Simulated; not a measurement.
According to the unnamed program at the PBE level (PAW), GaAs in the hexagonal phase (P6_3mc; Pearson symbol hP12) relaxes to a = 4.058 Å, c = 19.936 Å. Ga on 2a has 4 nearest neighbours from 2.49 Å (tetrahedral); Ga on 2b has 4 nearest neighbours from 2.48 Å (tetrahedral); Ga on 2b has 4 nearest neighbours from 2.49 Å (tetrahedral); As on 2a has 4 nearest neighbours from 2.49 Å (tetrahedral). Its formation energy from the elements is -0.35 eV/atom, with no fitted shifts.

The Kohn–Sham gap is 0.17 eV (direct). The valence maximum lies at Γ and the conduction minimum at Γ. The electron mass is 0.011, 0.011, 0.013 mₑ (principal values).

The bulk modulus is 60.3 GPa.

The cell is a constructed one: a structure type filled with these elements; the Crystallography Open Database copy checked does not list it. It is not the phase usual at ambient conditions (space group No. 216). Symmetry was held in the PBE relaxation; its stability against distortions is not shown here. The references are the lowest solids computed at this level, not always the standard phases. Scalar-relativistic: spin–orbit coupling is off unless named, which matters more the heavier the elements.

Potentials: the later of the program's two PAW sets.
